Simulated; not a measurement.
Formation energies at 0 K from PBE (plane waves, PAW), against the elements in the same set-up, with no fitted corrections:

```json
[
 {"phase": "Yb2Sn, P6_3/mmc (Yb on 2a, Yb on 2d, Sn on 2c)", "ΔH_f (eV/atom)": "-0.596"},
 {"phase": "YbSn, L1₀ or tetragonal B2", "ΔH_f (eV/atom)": "-0.616"},
 {"phase": "YbSn3, Cu3Au type", "ΔH_f (eV/atom)": "-0.421"}
]
```

Problem. Is YbSn3, Cu3Au type stable against these phases and the elements?

Solution. The lowest competing mixture is 0.50 YbSn + 0.50 Sn (fractions of atoms) at -0.308 eV/atom, so it lies 113 meV/atom below it and is stable within this set. The full set behind this holds at least three quarters of the ordered compounds of these elements in the selection from the Crystallography Open Database that was checked; others could change the result.

The 4f shell is in the valence, and the state reached may lie above the lowest one. Standing as an ambient phase not checked: YbSn3, Cu3Au type; Yb2Sn, P6_3/mmc (Yb on 2a, Yb on 2d, Sn on 2c); YbSn, L1₀ or tetragonal B2. Began spin-polarised and lost the moments: YbSn3, Cu3Au type; Yb2Sn, P6_3/mmc (Yb on 2a, Yb on 2d, Sn on 2c); YbSn, L1₀ or tetragonal B2. All cells were relaxed under the symmetry of their starts (and spin orders); stability against distortions was not tested throughout. No Hubbard U is applied. Spin–orbit coupling is left out wherever it is not named.

Potentials: the later of the program's two PAW sets.

Formation energies count from the lowest solids of the elements computed at the same level, not from gases.
